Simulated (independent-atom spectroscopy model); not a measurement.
## X-ray reflectivity of Al / In₂O₃ / MoS₂ / NbN / Si

Calculated: specular X-ray reflectivity by Parratt recursion with Névot-Croce roughness and Henke factors; no beam divergence or background; θ is the grazing angle of incidence, not 2θ. Photon energy 8047.8 eV; layers from the top.

```
layer  density (g/cm³)  thickness (nm)  roughness of its top (nm)
   Al             2.65            30.7                        0.6
In₂O₃             6.51              34                       0.67
 MoS₂             4.55            32.2                       0.74
  NbN             7.34            3.53                       0.48
   Si             2.33       substrate                        0.5
```

```
θ (°)  log₁₀ R
 0.06     0.00
 0.07    -0.01
 0.08    -0.01
 0.09    -0.01
  0.1    -0.01
 0.11    -0.01
 0.12    -0.01
 0.13    -0.01
 0.14    -0.01
 0.15    -0.01
 0.16    -0.02
 0.17    -0.02
 0.18    -0.02
 0.19    -0.02
  0.2    -0.03
 0.21    -0.03
 0.22    -0.04
 0.23    -0.06
 0.24    -0.09
 0.25    -0.20
 0.26    -0.53
 0.27    -0.33
 0.28    -0.17
 0.29    -0.14
  0.3    -0.16
 0.31    -0.23
 0.32    -0.35
 0.33    -0.48
 0.34    -0.53
 0.35    -0.54
 0.36    -0.60
 0.37    -0.81
 0.38    -0.84
 0.39    -0.81
  0.4    -1.13
 0.41    -1.69
 0.42    -1.78
 0.43    -1.97
 0.44    -2.13
 0.45    -2.90
```

The reflectivity stays below one half from 0.32° on. Away from its ends the grid shows 2 minima deeper than 0.02 in log₁₀ R, and log₁₀ R is -2.9 at 0.45°.
